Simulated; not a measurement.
Relaxed CoPtO$_{2}$ (delafossite type, space group R-3m):

```xyz
4
Lattice="1.4043 0.8108 5.9061 -1.4043 0.8108 5.9061 0.0000 -1.6216 5.9061" Properties=species:S:1:pos:R:3 pbc="T T T"
Pt     0.0000     0.0000     0.0000
Co     0.0000     0.0000     8.8592
O      0.0000     0.0000     1.9885
O      0.0000     0.0000    15.7299
```

Method: PBEsol (plane waves to 420 eV, PAW, scalar-relativistic). k mesh 14×14×14 (Γ-centred), Fermi-Dirac smearing 0.05 eV. With partly filled bands, energies and forces of such displacements shift with the k mesh and the smearing. On this mesh the relaxed cell isn't quite at rest: it carries a pressure of 0.2 GPa (compression positive) at the zero of the scan. CoPtO2 is run without spin polarisation and with no Hubbard U. CoPtO2 was placed on the delafossite prototype; in this space group it isn't among the measured cells at hand, so whether it has been observed is unchecked. CoPtO2 was relaxed with its symmetry unable to fall. Spin-orbit coupling is left out, though Pt is heavy. The PAW data are the program's earlier set.

One atom of the cell was then moved (with its periodic images), all else fixed, and the forces (eV/Å) came out as:

```tsv
atom	Fx	Fy	Fz
Pt1	0.000	0.000	-16.409
Co2	0.000	0.000	1.219
O3	0.000	0.000	13.986
O4	0.000	0.000	1.204
```

Question: Which atom was moved, and by which vector (Å)?

Answer: Pt1, by (0.00, 0.00, 0.36), 0.36 Å in all.

(A displaced cell: forces are minus the slopes of the energy, force constants its curvatures, and phonons follow from these.)
